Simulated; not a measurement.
Pd$_{3}$Au (Cu3Au type, Pm-3m) is relaxed with the unnamed program at the r²SCAN level (PAW). What lattice parameters of the conventional cell result?

a = 3.961 Å.

The workflow started from a Materials Project entry (that database holds measured and hypothetical structures alike); the Crystallography Open Database copy checked does not list it. With Pd and Au taken as one species the cell has the higher symmetry Fm-3m, so it may be an ordered model of a mixed-site phase. Its standing as an ambient phase is unchecked. Symmetry was held in the r²SCAN relaxation; whether a distortion lowers the energy is not shown. No spin polarisation was allowed. Scalar-relativistic: spin–orbit coupling is off unless named, which matters more the heavier the elements.

Potentials: the later of the program's two PAW sets.
